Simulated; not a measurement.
**Computed energy over volume and axial ratio: hypothetical CeO2 (CdI2 type)**

hypothetical CeO2 (CdI2 type)

```
CELL_PARAMETERS angstrom
      3.60115     0.00000     0.00000
     -1.80058     3.11869     0.00000
      0.00000     0.00000     4.52549
ATOMIC_POSITIONS crystal
  Ce 0.00000 0.00000 0.00000
  O  0.33333 0.66667 0.20034
  O  0.66667 0.33333 0.79966
```

Grid over V/V₀ and (c/a)/(c/a)₀, subscript 0 meaning the relaxed cell; the conventional c axis lies along z; no internal relaxation.

Computed with PBE-D3(BJ) (plane waves to 420 eV, PAW, scalar-relativistic). k mesh 11×11×7 (Γ-centred), Fermi-Dirac smearing 0.05 eV. E stands for the smeared free energy. Compression counts positive. As the atoms are clamped, bonds stretch with the cell, which overstates energies and stresses. CeO2 is run without spin polarisation. CeO2 was placed on the CdI2 prototype; in this space group it isn't among the measured cells at hand, so it is a hypothetical phase, unless it forms under other conditions; the measured ambient cells at hand have space group No. 225. CeO2 was relaxed with its symmetry unable to fall. The filling of the f shell was not checked against other fillings, so treat energies with care. ΔE is measured from the relaxed starting cell.

ΔE (eV/atom), with V/V₀ across and (c/a)/(c/a)₀ down:

```csv
(c/a)/(c/a)₀ \ V/V₀,0.920,0.947,0.973,1.000,1.027,1.053,1.080
0.920,0.0252,0.0164,0.0191,0.0318,0.0529,0.0814,0.1162
0.947,0.0270,0.0110,0.0071,0.0138,0.0296,0.0532,0.0835
0.973,0.0363,0.0131,0.0027,0.0034,0.0137,0.0323,0.0581
1.000,0.0529,0.0224,0.0053,0.0000,0.0048,0.0184,0.0397
1.027,0.0760,0.0382,0.0146,0.0033,0.0026,0.0112,0.0278
1.053,0.1054,0.0604,0.0301,0.0128,0.0066,0.0101,0.0221
1.080,0.1406,0.0883,0.0515,0.0281,0.0165,0.0150,0.0224
```

σxx (GPa), with V/V₀ across and (c/a)/(c/a)₀ down:

```
(c/a)/(c/a)₀ \ V/V₀  0.920  0.947  0.973  1.000  1.027  1.053  1.080
-------------------  -----  -----  -----  -----  -----  -----  -----
0.920                  5.0   -0.6   -5.5   -9.6  -13.2  -16.2  -18.9
0.947                  9.1    3.1   -2.0   -6.4  -10.2  -13.5  -16.3
0.973                 13.2    6.9    1.5   -3.2   -7.3  -10.8  -13.8
1.000                 17.3   10.7    5.0    0.0   -4.3   -8.0  -11.2
1.027                 21.4   14.4    8.4    3.2   -1.3   -5.2   -8.7
1.053                 25.4   18.2   11.9    6.4    1.7   -2.5   -6.1
1.080                 29.4   21.9   15.3    9.6    4.6    0.3   -3.5
```

What the scan shows:

| Quantity | Result |
|---|---|
| Modulus against c/a change at fixed volume, (3/4V)·∂²E/∂(ln c/a)² (fit, atoms clamped) | 66 GPa, an upper bound as the atoms could relax |
| Lowest place on the grid | V/V₀ = 1.000, (c/a)/(c/a)₀ = 1.000 (0.0 meV/atom) |
| Highest place on the grid | V/V₀ = 0.920, (c/a)/(c/a)₀ = 1.080 (140.6 meV/atom) |

The 49 points together took roughly 2.6 core-minutes.

(A scan under strain: stresses follow from slopes of the energy per volume, elastic moduli from its curvatures.)
